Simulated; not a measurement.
Given:

BaTiO$_{3}$:
```yaml
crystal:
  lattice:
    - [3.95040, 0.00000, 0.00000]
    - [0.00000, 3.95040, 0.00000]
    - [0.00000, 0.00000, 4.13586]
  atoms:
    - { symbol: Ti, position: [0.50000, 0.50000, 0.45611] }
    - { symbol: Ba, position: [0.00000, 0.00000, 0.93783] }
    - { symbol: O, position: [0.50000, 0.50000, 0.89020] }
    - { symbol: O, position: [0.50000, 0.00000, 0.41093] }
    - { symbol: O, position: [0.00000, 0.50000, 0.41093] }
```

This is the HSE06-relaxed structure.

### Question
All from DFT-HSE06 with PAW potentials, unless another level is named. Predict the Bader charges.

### Answer
Ti +2.37, Ba +1.59, O -1.34 to -1.29 e.

Space group P4mm. The cell was relaxed with HSE06 under the symmetry of its start. No spin polarisation was allowed. Spin–orbit coupling is left out wherever it is not named.

Potentials: the later of the program's two PAW sets.
